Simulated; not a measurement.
In:
Space group Cmce (No. 64); a = 5.1705 Å, b = 8.6616 Å, c = 5.0512 Å, α = β = γ = 90.00°

| atom | site | symmetry | x | y | z |
|---|---|---|---|---|---|
| In | 8f | m.. | 0.0000 | 0.3437 | 0.4151 |
(The calculation used a cell of 4 atoms; values per cell refer to that cell.)

Relaxed with PBEsol.

**Question.** Decompose the optical modes at the zone centre into irreducible representations, and say which are infrared and Raman allowed.

**Answer.** Point group mmm: Γ_opt = 2Ag + Au + B1g + B1u + B2g + B2u + 2B3g. Infrared: B1u, B2u. Raman: Ag, B1g, B2g, B3g.

**Question.** Assign frequencies (DFPT, plane-wave PAW PBEsol).

**Answer.** B1g 45, Ag 57, B1u 67, Au 78, B3g 107, B2g 127, B2u 131, B3g 142, Ag 158 cm⁻¹.

Subscripts of B labels follow the axes of the standard setting.

The start of the workflow was typed in or built on a structure type; neither database checked (COD, Materials Project) lists it. It is not the phase usual at ambient conditions (space group No. 139). The PBEsol relaxation kept the symmetry of its start; whether a distortion lowers the energy is not shown. As this level gives no gap, phonon frequencies hold no LO–TO term and depend on the k-mesh and smearing (Fermi–Dirac, 0.1 eV here). Axis ratios of metals converge slowly with the k-mesh, so a and c are less sure than the volume.

Potentials: the earlier of the program's two PAW sets. The files were generated under PBE; for other functionals the program regenerates the frozen cores, and for LDA and PBEsol the local potential too.
